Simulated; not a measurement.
YbSb (rock salt, Fm-3m) at seven volumes, the unnamed program at the PBE level (PAW), scaled uniformly. One row is withheld.

```json
[
 {"V (Å³/atom)": "27.582", "P (GPa)": "?"},
 {"V (Å³/atom)": "28.491", "P (GPa)": "3.06"},
 {"V (Å³/atom)": "29.401", "P (GPa)": "1.41"},
 {"V (Å³/atom)": "30.310", "P (GPa)": "0.00"},
 {"V (Å³/atom)": "31.219", "P (GPa)": "-1.21"},
 {"V (Å³/atom)": "32.129", "P (GPa)": "-2.24"},
 {"V (Å³/atom)": "33.038", "P (GPa)": "-3.12"}
]
```

Problem. Fit the shown pressures and predict the withheld one.

Solution. P = (3/2)B₀(x^(7/2) − x^(5/2))[1 + (3/4)(B′ − 4)(x − 1)] with x = (V₀/V)^(2/3). Least squares on the six rows gives V₀ = 30.309 Å³/atom, B₀ = 43.4 GPa, B′ = 4.23. At V = 27.582, x = 1.0649 and P = 5.00 GPa. The run itself gave 4.99 GPa.

The workflow started from an entry of the Crystallography Open Database (COD). Whether it is the stable phase at ambient conditions was not checked. Symmetry was held in the PBE relaxation; whether a distortion lowers the energy is not shown. The workflow began spin-polarised and lost its moments, so all rows are for a non-magnetic state with a nearly full 4f shell. Real YbSb has trivalent Yb (4f¹³) with a local moment, and its measured volume is smaller, 28.09 Å³/atom, so the fitted V₀ and B₀ describe this PBE state and not the real compound. The 4f shell is in the valence. No Hubbard U is applied. Scalar-relativistic: spin–orbit coupling is off unless named, which matters more the heavier the elements.

Potentials: the later of the program's two PAW sets.
